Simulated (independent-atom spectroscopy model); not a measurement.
Simulated: angle-resolved photoelectron peak ratio of a uniform film on a substrate, with effective attenuation lengths from TPP-2M inelastic mean free paths (nominal band gaps) corrected for elastic scattering by the single-scattering albedo, Dirac-Hartree-Slater cross sections, magic-angle geometry in the dipole approximation. Angles are from the surface normal. Film Ni (8.12 g/cm³) on InP (4.81 g/cm³), photon energy 9251.7 eV, peaks Ni 1s (film) and In 2p3/2 (substrate).

Attenuation lengths: 1.17 nm for the film peak in the film, 5.74 nm for the substrate peak in the film and 8.48 nm in the substrate.

Problem. The model is R = R∞·[1 − exp(−d/(L_f cos θ))]/exp(−d/(L_s cos θ)), with L_f and L_s the lengths of the film and substrate peaks in the film, and R∞ = 1.156 the ratio of the two bulk signals. How thick is the film?

| emission angle (°) | film/substrate ratio |
| --- | --- |
| 0 | 0.445 |
| 10 | 0.451 |
| 20 | 0.470 |
| 30 | 0.505 |
| 40 | 0.562 |
| 45 | 0.601 |
| 50 | 0.652 |
| 55 | 0.717 |

Solution. d = 0.51 nm. At normal emission 1 − exp(−d/L_f) = 0.352 and exp(−d/L_s) = 0.915, which gives R ≈ 0.445.
